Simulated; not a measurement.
An input:

Input:
```yaml
crystal:
  lattice:
    - [0.0, 2.8638034822, 2.8638034822]
    - [2.8638034822, 0.0, 2.8638034822]
    - [2.8638034822, 2.8638034822, 0.0]
  atoms:
    - { symbol: Eu, position: [0.0, 0.0, 0.0] }
    - { symbol: S, position: [0.5, 0.5, 0.5] }
kpoints:
  mp_grid: { grid: [12, 12, 12] }
basis: { xc_grid: 2 }
hamiltonian:
  xc: pbesol
  pseudopotentials: { kind: paw }
magnetization: { spin_polarized: true }
scf:
  occupations: { method: gaussian, width: 0.05 }
relax:
  f_tol: 0.002
  max_steps: 60
  cell: { stress_tol: 0.008 }
output: { eigenvalues: true, populations: true }
```

Q: How many symmetry operations and irreducible k-points will the run report?

A: 48 operations, 72 of 1728 k-points.

Q: With a cutoff of 420 eV, how many plane waves at Γ?

A: 941.

It took around 30 core-seconds (rough) on shared server cores.

Space group Fm-3m (rock salt). The PBEsol relaxation kept the symmetry of its start. The run started spin-polarised, from site moments left out of the input above, and ended ferromagnetic, the order chosen from 3 collinear starts compared on coarse meshes (ties went to the first, and starts can fall back to one state), not a proven ground state. The 4f shell is in the valence, and the state reached may lie above the lowest one. No Hubbard U is applied. Scalar-relativistic: spin–orbit coupling is off unless named, which matters more the heavier the elements.

Potentials: the later of the program's two PAW sets.

The program is a plane-wave DFT code.
